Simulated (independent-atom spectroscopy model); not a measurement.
## Ion backscattering of CePRu₂C

Material: CePRu₂C, density 8.397 g/cm³ (from a DFT-relaxed cell). Simulated ion backscattering from a thin film (Rutherford cross sections with L'Ecuyer screening, mean atomic weights, no energy loss or resonances); ideal resolution, and atoms about as light as the ion give no peak.

Input settings:

```yaml
task: "rbs"
elements: ["Ce", "P", "Ru", "C"]
counts: [1, 1, 2, 1]
density: 8.397   # g/cm^3
ion: "He"
ion_energy: 1.5   # MeV
scattering_angle: 170   # deg
```

Conditions: 1.5 MeV ⁴He ions, scattering angle 170°.

```
energy (keV)  assignment  relative intensity  kinematic factor  cross section (b/sr)
         379           C                0.75            0.2526                0.0667
         895           P                 5.7            0.5970                 0.508
        1282          Ru               100.0            0.8545                  4.47
        1339          Ce                86.6            0.8928                  7.74
```

Question: How do the shares of the listed intensity compare with the atomic fractions?

Answer: Ru: 51.8 % of the intensity, 40.0 % of the atoms; Ce: 44.9 % of the intensity, 20.0 % of the atoms; P: 2.9 % of the intensity, 20.0 % of the atoms; C: 0.4 % of the intensity, 20.0 % of the atoms. The Rutherford cross section grows roughly as Z².
